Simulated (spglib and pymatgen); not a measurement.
## WCl6 in R-3

Space group R-3, hexagonal axes (No. 148); a = 6.2355 Å, b = 6.2355 Å, c = 17.0110 Å, α = 90.00°, β = 90.00°, γ = 120.00°

| atom | site | symmetry | x | y | z |
|---|---|---|---|---|---|
| W | 3a | -3. | 0.0000 | 0.0000 | 0.0000 |
| Cl | 18f | 1 | 0.3682 | 0.0307 | 0.2555 |

Generate every atomic position in the conventional cell.

21 atoms, in fractional coordinates:

```
atom       x       y       z
----  ------  ------  ------
W     0.0000  0.0000  0.0000
W     0.3333  0.6667  0.6667
W     0.6667  0.3333  0.3333
Cl    0.0042  0.7015  0.0778
Cl    0.0307  0.6625  0.7445
Cl    0.0349  0.3640  0.5888
Cl    0.2985  0.3026  0.0778
Cl    0.3026  0.0042  0.9222
Cl    0.3292  0.9651  0.5888
Cl    0.3375  0.3682  0.7445
Cl    0.3640  0.3292  0.4112
Cl    0.3682  0.0307  0.2555
Cl    0.6318  0.9693  0.7445
Cl    0.6360  0.6708  0.5888
Cl    0.6625  0.6318  0.2555
Cl    0.6708  0.0349  0.4112
Cl    0.6974  0.9958  0.0778
Cl    0.7015  0.6974  0.9222
Cl    0.9651  0.6360  0.4112
Cl    0.9693  0.3375  0.2555
Cl    0.9958  0.2985  0.9222
```

Coordinates from mp-571518 of the Materials Project (computed, not measured). Worked out with spglib and pymatgen to 0.01 Å.
